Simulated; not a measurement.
CuCl:
```cif
data_Cl4Cu4
_chemical_formula_sum 'Cu4 Cl4'
_space_group_name_H-M_alt 'F-43m'
_space_group_IT_number 216
_space_group_name_Hall 'F -4 2 3'
_cell_length_a 5.35716
_cell_length_b 5.35716
_cell_length_c 5.35716
_cell_angle_alpha 90.000
_cell_angle_beta 90.000
_cell_angle_gamma 90.000
loop_
_atom_site_label
_atom_site_type_symbol
_atom_site_symmetry_multiplicity
_atom_site_Wyckoff_symbol
_atom_site_fract_x
_atom_site_fract_y
_atom_site_fract_z
_atom_site_occupancy
Cu1 Cu 4 b 0.50000 0.50000 0.50000 1
Cl1 Cl 4 d 0.75000 0.75000 0.75000 1
```
(The calculation used a cell of 2 atoms; values per cell refer to that cell.)

Relaxed with r²SCAN.

Problem. Give the optical modes at the zone centre with their infrared and Raman activity from DFPT, r²SCAN in a plane-wave PAW code.

Solution. Transverse frequencies, without the LO–TO term; a row sums one degenerate level.

```
ω (cm⁻¹)  degeneracy  IR ((D/Å)²/amu)  Raman (Å⁴/amu)  activity  symmetry
--------  ----------  ---------------  --------------  --------  --------
156                3             3.22              50  IR+Raman        T2
```

Problem. How high does the top mode go among those that the LO–TO term moves?

Solution. 194 cm⁻¹ for q along x.

The r²SCAN relaxation kept the symmetry of its start; phonons on a q-mesh show no instability. No spin polarisation was allowed.

Potentials: the later of the program's two PAW sets.
